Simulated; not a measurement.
### Question
YNbN$_{3}$ (cubic perovskite, Pm-3m) is relaxed with DFT-PBEsol with PAW potentials. What lattice parameters of the conventional cell result?

### Answer
a = 4.011 Å.

### Question
Is it a metal or does it have a gap at this level?

### Answer
No gap at this level.

The start of the workflow was typed in or built on a structure type; neither database checked (COD, Materials Project) lists it. Whether it is the stable phase at ambient conditions was not checked. Symmetry was held in the PBEsol relaxation. At this level the phase is dynamically unstable (imaginary phonons). The workflow began spin-polarised and lost its moments. Scalar-relativistic: spin–orbit coupling is off unless named, which matters more the heavier the elements.

Potentials: the earlier of the program's two PAW sets. The files were generated under PBE; for other functionals the program regenerates the frozen cores, and for LDA and PBEsol the local potential too.
